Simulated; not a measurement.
Relaxed AlGaAs₂ (space group R3m):

```
AlGaAs2
1.0
    2.00396     1.15699     6.54457
   -2.00396     1.15699     6.54457
    0.00000    -2.31398     6.54457
Al Ga As
1 1 2
Direct
  0.99977   0.99977   0.99977
  0.50016   0.50016   0.50016
  0.12498   0.12498   0.12498
  0.62511   0.62511   0.62511
```

In each cell atom 3 (As, nearest neighbour Ga at 2.455 Å; its periodic images, 4.0 Å or more away, move with it) moves by s·(1.000, 0.000, 0.000) (along Cartesian x), the rest being held.

Level of theory: PBEsol (plane waves to 420 eV, PAW, scalar-relativistic). k mesh 8×8×8 (Γ-centred), Fermi-Dirac smearing 0.05 eV. Compression counts positive. F∥ is the force on the atom along that direction. AlGaAs2 was relaxed with its symmetry unable to fall. This structure of AlGaAs2 comes from the Materials Project and wasn't matched to a measured cell, so whether it has been observed is unchecked.

```csv
s (Å),P (GPa),F∥ (eV/Å)
-0.490,3.75,4.925
-0.392,2.32,3.796
-0.294,1.27,2.764
-0.196,[?],1.804
-0.098,[?],0.891
0.000,0.00,0.000
0.098,[?],-0.891
0.196,[?],-1.804
0.294,1.27,-2.764
0.392,2.32,-3.796
0.490,3.75,-4.925
```

**Question.** Some entries are withheld; supply them.

**Answer.** 
- -0.196, P (GPa): 0.55
- -0.098, P (GPa): 0.13
- 0.098, P (GPa): 0.13
- 0.196, P (GPa): 0.55

(For displaced atoms, the force is minus the slope of the energy, and its curvature is a force constant, which sets phonon frequencies.)
